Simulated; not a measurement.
A starting guess for C:

```yaml
crystal:
  lattice:
    - [0.00000, 3.76000, 3.76000]
    - [3.76000, 0.00000, 3.76000]
    - [3.76000, 3.76000, 0.00000]
  atoms:
    - { symbol: C, position: [0.57060, 0.28820, 0.57060] }
    - { symbol: C, position: [0.96180, 0.67940, 0.67940] }
    - { symbol: C, position: [0.57060, 0.57060, 0.28820] }
    - { symbol: C, position: [0.67940, 0.96180, 0.67940] }
    - { symbol: C, position: [0.57060, 0.57060, 0.57060] }
    - { symbol: C, position: [0.67940, 0.67940, 0.67940] }
    - { symbol: C, position: [0.28820, 0.57060, 0.57060] }
    - { symbol: C, position: [0.67940, 0.67940, 0.96180] }
```

What pressure and largest force component does the unnamed program at the PBEsol level (PAW) find here?

-2.1 GPa and 0.12 eV/Å.

Cell and atoms are relaxed under the start's symmetry. What changes?

The volume shrinks by 1.2 % and the energy changes by -1 meV/atom; space group Fd-3m. Structure at the end of this first relaxation, on a coarse k-mesh:
```yaml
crystal:
  lattice:
    - [0.00000, 3.74479, 3.74479]
    - [3.74479, 0.00000, 3.74479]
    - [3.74479, 3.74479, 0.00000]
  atoms:
    - { symbol: C, position: [0.57055, 0.28836, 0.57055] }
    - { symbol: C, position: [0.96164, 0.67945, 0.67945] }
    - { symbol: C, position: [0.57055, 0.57055, 0.28836] }
    - { symbol: C, position: [0.67945, 0.96164, 0.67945] }
    - { symbol: C, position: [0.57055, 0.57055, 0.57055] }
    - { symbol: C, position: [0.67945, 0.67945, 0.67945] }
    - { symbol: C, position: [0.28836, 0.57055, 0.57055] }
    - { symbol: C, position: [0.67945, 0.67945, 0.96164] }
```

The start of the workflow was typed in or built on a structure type. Its sites differ from those of the usual phase in this space group: another stacking or structure type. Symmetry was held in the PBEsol relaxation; whether a distortion lowers the energy is not shown.

Potentials: the earlier of the program's two PAW sets. The files were generated under PBE; for other functionals the program regenerates the frozen cores, and for LDA and PBEsol the local potential too.
